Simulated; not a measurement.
GaN (rock salt, Fm-3m), a = 4.2195 Å, b = 4.2195 Å, c = 4.2195 Å, α = 90.00°, β = 90.00°, γ = 90.00°; the cell used has 2 atoms.

Relaxed with PBEsol.

Task: Give the optical modes at the zone centre with their infrared activity from DFPT, the unnamed program at the PBEsol level (PAW).

Result: Transverse frequencies, without the LO–TO term; a row sums one degenerate level.

| ω (cm⁻¹) | degeneracy | IR ((D/Å)²/amu) | activity | symmetry |
|---|---|---|---|---|
| 247 | 3 | 75.87 | IR | T1u |

Task: How high does the top mode go among those that the LO–TO term moves?

Result: 641 cm⁻¹ for q along x.

This is a known high-pressure phase of the composition, computed here at zero pressure and temperature. The cell was relaxed with PBEsol under the symmetry of its start; phonons on a q-mesh show no instability.

Potentials: the later of the program's two PAW sets.
